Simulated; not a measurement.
In DFT-r²SCAN with PAW potentials, GaP in the wurtzite structure (P6_3mc) relaxes to a = 3.842 Å, c = 6.337 Å. Ga has 4 nearest neighbours from 2.36 Å (tetrahedral); P has 4 nearest neighbours from 2.36 Å (tetrahedral). Against the elements it lies at -0.52 eV/atom, with no fitted shifts.

The Kohn–Sham gap is 1.74 eV (direct). The valence maximum lies at Γ and the conduction minimum at Γ. HSE06 on the same cell gives 2.18 eV. Gap from r²SCAN with spin–orbit coupling: 1.71 eV. The electron mass is 0.13, 0.13, 1.1 mₑ (principal values).

The bulk modulus is 87.2 GPa. Bader charges are Ga +0.92, P -0.92 e.

The workflow started from a Materials Project entry (that database holds measured and hypothetical structures alike); the Crystallography Open Database copy checked does not list it. It is not the phase usual at ambient conditions (space group No. 216). The cell was relaxed with r²SCAN under the symmetry of its start; its stability against distortions is not shown here. The references are the lowest solids computed at this level, not always the standard phases. Spin–orbit coupling is left out wherever it is not named.

Potentials: the later of the program's two PAW sets.
